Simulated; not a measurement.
**Y: stiffness from a series of strains**

```xyz
1
Lattice="0.0000 2.4850 2.4850 2.4850 0.0000 2.4850 2.4850 2.4850 0.0000" Properties=species:S:1:pos:R:3 pbc="T T T"
Y     0.0000    0.0000    0.0000
```

The cell is COD entry 1534898, as deposited and not checked against the literature; nothing was relaxed.

Computed with an electronic-structure code, DFT, LDA, all-electron LAPW, scalar-relativistic.

Sampling and basis: a Γ-centred 13×13×13 k mesh, Fermi–Dirac smearing of 0.05 eV, basis error target 1 meV/atom, no spin polarisation.

The strain is applied along the Cartesian axes of the cell as listed (the other components stay zero). Fractional coordinates are held (clamped ions).

σ is the change of stress from the unstrained cell, whose pressure is -1.74 GPa (positive in compression); in σ tension is positive, so slopes are stress–strain coefficients at that pressure. In a metal the k mesh adds noise.

Only quantities that a quadratic follows smoothly over the whole series are listed; rougher ones are left out.

```
    εzz  σzz (GPa)  σxx (GPa)
-0.0200      -1.26      -0.62
-0.0100      -0.62      -0.30
 0.0000       0.00       0.00
 0.0200       1.19       0.55
```

(1) Fit the series and read off the stiffness at zero strain.

(2) One run, at εzz = 0.0100, is withheld. Predict its row.

Results:

(1) Least-squares fits y = p0 + p1 x + p2 x² to the rows give σzz (GPa): p1 = 61.2, p2 = -89; σxx (GPa): p1 = 29.2, p2 = -89. So C11 = 61 GPa and C12 = 29 GPa, which gives B = (C11 + 2 C12)/3 = 40 GPa.

(2) The fits give 0.60, 0.28; the run gave 0.60, 0.28.

Time and hardware: 5 timed runs behind this took 5.1 to 13 s of wall time each (median 12 s), on one thread of Arm Neoverse V2 or Intel Xeon 6975P-C (Granite Rapids). Launch command: `dft run input.yaml --threads 1 --pin off --max-ram 3072MiB --backend cpu --events-out ev --progress --plain --runs-dir out`. The hosts were shared, and the program was a development build.
